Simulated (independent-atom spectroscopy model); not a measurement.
Simulated ion backscattering from a thin film (Rutherford cross sections with L'Ecuyer screening, mean atomic weights, no energy loss or resonances); ideal resolution, and atoms about as light as the ion give no peak. Conditions: 0.3 MeV ¹H ions, scattering angle 150°.

Question: Which composition gives this spectrum?

```
energy (keV)  relative intensity
       283.2                38.0
       293.6               100.0
```

In this model the signal per atom, relative to the largest, is 0.190 for the peak at 283.2, 1.00 for the peak at 293.6.

A. Yb₃Zn₁₁
B. YbZn₂
C. Yb₂Zn₁₇
D. YbZn

Answer: B. Assignments: 283.2 Zn, 293.6 Yb. Intensity over signal per atom gives Zn 38.0/0.190 ≈ 200, Yb 100.0/1.00 ≈ 100, in the ratio 2 : 1.
